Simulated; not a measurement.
Given:

LaGe2Ru2:
```yaml
crystal:
  lattice:
    - [-2.16261, 2.16261, 5.09643]
    - [2.16261, -2.16261, 5.09643]
    - [2.16261, 2.16261, -5.09643]
  atoms:
    - { symbol: La, position: [0.00000, 0.00000, 0.00000] }
    - { symbol: Ge, position: [0.63578, 0.63578, 0.00000] }
    - { symbol: Ge, position: [0.36422, 0.36422, 0.00000] }
    - { symbol: Ru, position: [0.25000, 0.75000, 0.50000] }
    - { symbol: Ru, position: [0.75000, 0.25000, 0.50000] }
```

This is the PBE-relaxed structure.

Q: All from the unnamed program at the PBE level (PAW), unless another level is named. Estimate the highest zone-centre frequency.

A: 275 cm^-1.

Q: And the bulk modulus (Birch–Murnaghan fit)?

A: 114 GPa.

Space group I4/mmm. The workflow started from a Materials Project entry (that database holds measured and hypothetical structures alike); the Crystallography Open Database copy checked does not list it. Whether it is the stable phase at ambient conditions was not checked. The cell was relaxed with PBE under the symmetry of its start; of distortions, only those at the zone centre were tested. The run is not spin-polarised. As this level gives no gap, phonon frequencies hold no LO–TO term and depend on the k-mesh and smearing (Fermi–Dirac, 0.1 eV here). Scalar-relativistic: spin–orbit coupling is off unless named, which matters more the heavier the elements.

Potentials: the later of the program's two PAW sets.
